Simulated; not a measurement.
TiNi$_{4}$GeO$_{8}$:
```
TiNi4GeO8
1.0
    0.00000     4.13577     4.13577
    4.13577     0.00000     4.13577
    4.13577     4.13577     0.00000
Ti Ni Ge O
1 4 1 8
Direct
  0.00000   0.00000   0.00000
  0.62566   0.62566   0.12303
  0.62566   0.12303   0.62566
  0.12303   0.62566   0.62566
  0.62566   0.62566   0.62566
  0.25000   0.25000   0.25000
  0.87196   0.87196   0.38413
  0.87196   0.38413   0.87196
  0.38413   0.87196   0.87196
  0.87196   0.87196   0.87196
  0.37489   0.37489   0.87534
  0.37489   0.87534   0.37489
  0.87534   0.37489   0.37489
  0.37489   0.37489   0.37489
```
The run is spin-polarised; directions of the spins, atom by atom: 0 ↓ ↓ ↓ ↓ 0 0 0 0 0 0 0 0 0.

Relaxed with r²SCAN.

Question: Give the Bader charges and basin volumes of the independent atoms, r²SCAN (plane waves, PAW).

Answer: 

| atom | Bader charge (e) | Bader volume (Å³) |
|---|---|---|
| Ti1 | +2.22 | 8.2 |
| Ni2 | +1.33 | 8.3 |
| Ge6 | +2.39 | 8.2 |
| O7 | -1.21 | 11.4 |
| O11 | -1.27 | 11.6 |

Space group F-43m. The first step of the workflow began from a Materials Project structure, measured or hypothetical; the Crystallography Open Database copy checked does not list it. Whether it is the stable phase at ambient conditions was not checked. Symmetry was held in the r²SCAN relaxation; its stability against distortions is not shown here. Spin order of the final state: ferromagnetic, chosen from 3 collinear starts compared on coarse meshes (ties went to the first, and starts can fall back to one state), not a proven ground state. Other orbital occupations within this spin state were not tried. No Hubbard U is applied.

Potentials: the later of the program's two PAW sets.
